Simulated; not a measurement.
Starting cell, BaGaSnH (space group P3m1):

```xyz
4
Lattice="4.5441 0.0000 0.0000 -2.2721 3.9353 0.0000 0.0000 0.0000 5.3212" Properties=species:S:1:pos:R:3 pbc="T T T"
Ba     0.0000     2.6236     5.3021
Ga     0.0000     0.0000     2.2083
Sn     2.2721     1.3118     2.8703
H      0.0000     0.0000     0.4943
```

In this cell atom 1 (Ba, nearest neighbour H at 2.673 Å; its periodic images, 4.5 Å or more away, move with it) is moved by s towards the nearest neighbour, unit vector (-0.850, 0.491, 0.192); all other atoms and the cell stay fixed.

Method: r2SCAN+rVV10 (plane waves to 500 eV, PAW, scalar-relativistic). k mesh 7×7×5 (Γ-centred), Fermi-Dirac smearing 0.05 eV. The energy includes the smearing's −TS. BaGaSnH was relaxed with its symmetry unable to fall. The zero of ΔE is the undisplaced structure.

```
s (Å)   ΔE (meV/cell)
------  -------------
-0.800           1003
-0.640            624
-0.480       withheld
-0.320            155
-0.160             40
0.000               0
0.160              45
0.320             200
0.480             507
0.640            1033
0.800            1879
```

Question: Fit a polynomial form (powers 2, 3, 4) to the given rows and predict ΔE at s = -0.480.

Answer: Least squares on the 10 given rows: ΔE = (1599)·s² + (837.9)·s³ + (1020)·s⁴, in meV/cell with s in Å; root-mean-square residual 8.8 meV/cell. At -0.480 the fit gives 330 meV/cell; the calculation gives 347 meV/cell, so the interpolation is off by -17 (-4.9 %). The quadratic term alone would give 368 meV/cell.

(For displaced atoms, the force is minus the slope of the energy, and its curvature is a force constant, which sets phonon frequencies.)
